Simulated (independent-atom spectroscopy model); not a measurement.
Calculated for a thin film: kinematic factor at the mean atomic weight, Rutherford cross section in the laboratory frame with L'Ecuyer screening, area = atoms × cross section. Energy loss, isotope splitting and nuclear resonances are left out, resolution is ideal, and atoms about as light as the ion give no peak. Conditions: 2.3 MeV ⁴He ions, scattering angle 170°.

Question: Which composition gives this spectrum?

```tsv
energy (keV)	relative intensity
716	1.3
834	2.3
1649	9.9
2051	100.0
```

In this model the signal per atom, relative to the largest, is 0.0129 for the peak at 716, 0.0175 for the peak at 834, 0.148 for the peak at 1649, 1.00 for the peak at 2051.

A. La₂Ti₃N₄O₄
B. LaTiNO₂
C. La₂Ti₃N₂O₅
D. La₃Ti₂N₃O₄

Answer: D. Assignments: 716 N, 834 O, 1649 Ti, 2051 La. Intensity over signal per atom gives N 1.3/0.0129 ≈ 100, O 2.3/0.0175 ≈ 130, Ti 9.9/0.148 ≈ 67, La 100.0/1.00 ≈ 100, in the ratio 3 : 4 : 2 : 3.
